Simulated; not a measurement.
An input:

Input:
```yaml
crystal:
  lattice:
    - [-1.44, 1.44, 1.44]
    - [1.44, -1.44, 1.44]
    - [1.44, 1.44, -1.44]
  atoms:
    - { symbol: Cr, position: [0.0, 0.0, 0.0], spin: 3.0 }
kpoints:
  mp_grid: { grid: [16, 16, 16] }
basis: { xc_grid: 2 }
hamiltonian:
  xc: lda
  pseudopotentials: { kind: paw }
magnetization: { spin_polarized: true }
scf:
  occupations: { method: gaussian, width: 0.1 }
relax:
  f_tol: 0.02
  max_steps: 150
  cell: {}
output: { eigenvalues: true, populations: true }
```

Q: How many symmetry operations and irreducible k-points will the run report?

A: 48 operations, 145 of 4096 k-points.

Q: With a cutoff of 420 eV, how many plane waves at Γ in the starting cell, before it relaxes?

A: 225.

It took very roughly 26 core-seconds on shared server cores.

Space group Im-3m (bcc (W type)). Symmetry was held in the LDA relaxation. The workflow began spin-polarised and lost its moments. Textbook magnetic order: a spin-density-wave antiferromagnet.

Potentials: the later of the program's two PAW sets.

The program is a plane-wave DFT code.
